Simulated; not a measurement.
Given:

WSe2:
```yaml
crystal:
  lattice:
    - [3.29560, 0.00000, 0.00000]
    - [-1.64780, 2.85407, 0.00000]
    - [0.00000, 0.00000, 7.37688]
  atoms:
    - { symbol: W, position: [0.00000, 0.00000, 0.00000] }
    - { symbol: Se, position: [0.33333, 0.66667, 0.23326] }
    - { symbol: Se, position: [0.66667, 0.33333, 0.76674] }
```

This is the PBE-relaxed structure.

Problem. All from PBE (plane waves, PAW), unless another level is named. Give the electronic character.

Solution. metallic (no gap).

Problem. What about the density of states at the Fermi level?

Solution. 0.31 states/eV per atom (mean over ±0.08 eV).

Space group P-3m1 (CdI2 type). The cell is a constructed one: a structure type filled with these elements; the Crystallography Open Database copy checked does not list it. It is not the phase usual at ambient conditions (space group No. 194). The cell was relaxed with PBE under the symmetry of its start; its stability against distortions is not shown here. No spin polarisation was allowed. A crystal of weakly bound layers computed without a dispersion correction: the cell and the soft elastic constants depend strongly on that. Scalar-relativistic: spin–orbit coupling is off unless named, which matters more the heavier the elements.

Potentials: the later of the program's two PAW sets.
